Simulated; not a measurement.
Data:

LiCrO2:
```cif
data_Cr2Li2O4
_chemical_formula_sum 'Li2 Cr2 O4'
_space_group_name_H-M_alt 'P 1'
_space_group_IT_number 1
_cell_length_a 5.08419
_cell_length_b 5.08419
_cell_length_c 4.84877
_cell_angle_alpha 80.992
_cell_angle_beta 99.008
_cell_angle_gamma 146.819
loop_
_space_group_symop_operation_xyz
  'x, y, z'
loop_
_atom_site_label
_atom_site_type_symbol
_atom_site_fract_x
_atom_site_fract_y
_atom_site_fract_z
_atom_site_occupancy
Li1 Li 0.75000 0.25000 0.75000 1
Cr1 Cr 0.00000 0.00000 0.50000 1
O1 O 0.38534 0.61466 0.62279 1
O2 O 0.61466 0.38534 0.37721 1
Li2 Li 0.25000 0.75000 0.25000 1
Cr2 Cr 0.50000 0.50000 0.00000 1
O3 O 0.88534 0.11466 0.12279 1
O4 O 0.11466 0.88534 0.87721 1
```
The run is spin-polarised.

This is the PBEsol-relaxed structure.

Q: All from plane-wave PAW PBEsol, unless another level is named. Predict the magnetic order.

A: antiferromagnetic.

Q: Give the Bader charges.

A: Li +0.89, Cr +1.66, O -1.28 e.

Space group C2/m. The first step of the workflow began from a Materials Project structure, measured or hypothetical; the Crystallography Open Database files this formula in space group No. 166, but the cells were not matched. Whether it is the stable phase at ambient conditions was not checked. The cell lies within 0.15 Å of space group R-3m, so the lower symmetry may be a remainder of the relaxation or due to the spin order. The cell was relaxed with PBEsol under the symmetry of its start, as lowered by the spin order; its stability against distortions is not shown here. The final state is antiferromagnetic, chosen from 4 collinear starts compared on coarse meshes (ties went to the first, and starts can fall back to one state), not a proven ground state. No Hubbard U is applied.

Potentials: the later of the program's two PAW sets.
